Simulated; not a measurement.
## Relaxing PaSi₂ in the MoSi2-type structure

Computed with an electronic-structure code (plane waves, PAW, 420 eV cutoff): PBE, scalar-relativistic, collinear spin, 12×12×12 k-mesh, Gaussian smearing of 0.05 eV; PAW files: the program's generated set soft_2.

The start was a prototype's sites filled with these elements, not a measured cell.

The first cell:

```
Pa Si
1.0
    -1.91721    1.91721    4.69245
     1.91721   -1.91721    4.69245
     1.91721    1.91721   -4.69245
Pa Si
1 2
Direct
  0.00000 0.00000 0.00000
  0.33530 0.33530 0.00000
  0.66470 0.66470 0.00000
```

Starting moments (μB, in the order of the atoms): 2.0, 0.0, 0.0.

The first steps of the search for zero pressure:

| run | level | k-mesh | kind | V (Å³/atom) | P (GPa) | gap on the mesh (eV) | largest moment (μB) |
| --- | --- | --- | --- | --- | --- | --- | --- |
| 1 | PBE | 8×8×8 | fixed cell | 23.00 | -12.5 | metal | 0.04 |
| 2 | PBE | 8×8×8 | shape and atoms relaxed, volume fixed | 23.00 | -7.3 | metal | 0.00 |

At which volume does PBE reach zero pressure?

20.93 Å³/atom, about 9.0 % under the start.

The steps that followed:

| run | level | k-mesh | kind | V (Å³/atom) | P (GPa) | E − E(final) (meV/atom) | gap on the mesh (eV) | largest moment (μB) |
| --- | --- | --- | --- | --- | --- | --- | --- | --- |
| 3 | PBE | 8×8×8 | shape and atoms relaxed, volume fixed | 21.87 | -3.8 | – | metal | 0.00 |
| 4 | PBE | 8×8×8 | shape and atoms relaxed, volume fixed | 20.93 | 0.0 | – | metal | 0.00 |
| 5 | PBE | 12×12×12 | shape and atoms relaxed, volume fixed | 20.93 | 0.0 | 0.0 | metal | 0.00 |
| 6 | PBE | 12×12×12 | shape and atoms relaxed, volume fixed | 20.85 | 0.4 | 0.1 | metal | 0.00 |
| 7 | PBE | 12×12×12 | shape and atoms relaxed, volume fixed | 20.93 | 0.0 | 0.0 | metal | 0.00 |

The cell is relaxed to zero pressure at this level.

The final structure (symmetry read at 0.01 Å). Symmetry: I4/mmm, No. 139, tetragonal system. The conventional cell has a = 3.993 Å, b = 3.993 Å, c = 7.876 Å, α = 90.00°, β = 90.00°, γ = 90.00°. Pa (site symmetry 4/mmm) is surrounded by 10 Si at 2.82 to 3.04 Å. Si (site symmetry 4mm) has 1 Si at 2.24 Å as nearest neighbours. (Shells end 15 % past the nearest neighbour.)

| atom | site | symmetry | x | y | z |
| --- | --- | --- | --- | --- | --- |
| Pa | 2a | 4/mmm | 0.0000 | 0.0000 | 0.0000 |
| Si | 4e | 4mm | 0.0000 | 0.0000 | 0.3575 |

None of 5 magnetic starts ended more than 0.5 meV/atom under the solution without spin polarisation. At the final geometry the gap, band path included, is zero (metallic) and no site carries a moment. The equation of state gives B0 = 94 GPa. Against the elements' standard states, run alike and uncorrected, the formation energy is -0.12 eV/atom. The runs in the table took roughly 2.9 core-minutes.

**What lies behind the numbers.**

With 21 valence electrons in the calculation's cell and no magnetic order, the bands, two electrons each, can't all be full or empty: band theory demands a metal. (Only strong correlation, outside this picture, could make a Mott insulator of it.)

These numbers lack spin–orbit coupling. The run wasn't fully tested for a lower electronic state.
